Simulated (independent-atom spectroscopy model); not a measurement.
Calculated: angle-resolved photoelectron peak ratio of a uniform film on a substrate, with effective attenuation lengths from TPP-2M inelastic mean free paths (nominal band gaps) corrected for elastic scattering by the single-scattering albedo, Dirac-Hartree-Slater cross sections, magic-angle geometry in the dipole approximation. Angles are from the surface normal. Film SrTiO₃ (5.11 g/cm³) on GaN (6.15 g/cm³), photon energy 1486.7 eV, peaks O 1s (film) and Ga 2p3/2 (substrate).

Attenuation lengths: 1.58 nm for the film peak in the film, 0.741 nm for the substrate peak in the film and 0.707 nm in the substrate.

Question: The model is R = R∞·[1 − exp(−d/(L_f cos θ))]/exp(−d/(L_s cos θ)), with L_f and L_s the lengths of the film and substrate peaks in the film, and R∞ = 0.3487 the ratio of the two bulk signals. How thick is the film?

```csv
emission angle (°),film/substrate ratio
0,0.158
10,0.162
20,0.174
30,0.197
40,0.239
45,0.272
50,0.320
55,0.393
```

Answer: d = 0.45 nm. At normal emission 1 − exp(−d/L_f) = 0.247 and exp(−d/L_s) = 0.545, which gives R ≈ 0.158.
